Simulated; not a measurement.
CuAu (L1₀ or tetragonal B2, space group No. 123) at seven volumes, LDA (plane waves, PAW), shape and atoms relaxed at each. The relaxed shape jumps between two neighbouring volumes. Each volume was relaxed on its own, so this may be a second minimum in c/a or an artefact of the relaxation, and doesn't show a transition under pressure: a = 2.765 and c = 3.604 Å at 13.776 Å³/atom, but a = 2.801 and c = 3.406 Å at 13.362. The three smallest volumes have the flatter cell. One row is withheld.

```
V (Å³/atom)  P (GPa)
-----------  -------
12.536         23.02
12.949         13.82
13.362          6.19
13.776          0.03
14.189             ?
14.602         -9.45
15.015        -13.00
```

Q: Fit the shown pressures and predict the withheld one.

A: P = (3/2)B₀(x^(7/2) − x^(5/2))[1 + (3/4)(B′ − 4)(x − 1)] with x = (V₀/V)^(2/3). Least squares on the six rows gives V₀ = 13.774 Å³/atom, B₀ = 190 GPa, B′ = 5.37. As the fit spans the jump in shape, B₀ and B′ are effective values, not those of one smoothly compressed cell. At V = 14.189, x = 0.9804 and P = -5.21 GPa. The run itself gave -5.14 GPa.

Space group P4/mmm (L1₀ or tetragonal B2). The cell was relaxed with LDA under the symmetry of its start; of distortions, only those at the zone centre were tested. The run is not spin-polarised. Spin–orbit coupling is left out wherever it is not named.

Potentials: the later of the program's two PAW sets.
